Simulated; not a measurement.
TiSe$_{2}$ (CdI2 type), relaxed and computed with several functionals (plane waves, PAW).

| functional | a (Å) | c (Å) | V (Å³/atom) | ΔH_f (eV/atom) |
|---|---|---|---|---|
| LDA | 3.439 | 5.802 | 19.81 | -1.15 |
| PBE+D3(BJ) | 3.482 | 5.863 | 20.53 | -1.12 |
| PBE | 3.542 | 6.714 | 24.31 | -1.12 |

Weakly bound layers, chains or molecules computed without a dispersion correction, so cells and soft constants are ill determined: TiSe2, CdI2 type with LDA; TiSe2, CdI2 type with PBE. All cells were relaxed under the symmetry of their starts (and spin orders); stability against distortions was not tested throughout. Rows with no word on spin ran without spin polarisation. Spin–orbit coupling is left out wherever it is not named.

Potentials: the later of the program's two PAW sets.

The program is a plane-wave DFT code.

Formation energies count from the lowest solids of the elements computed at the same level, not from gases.
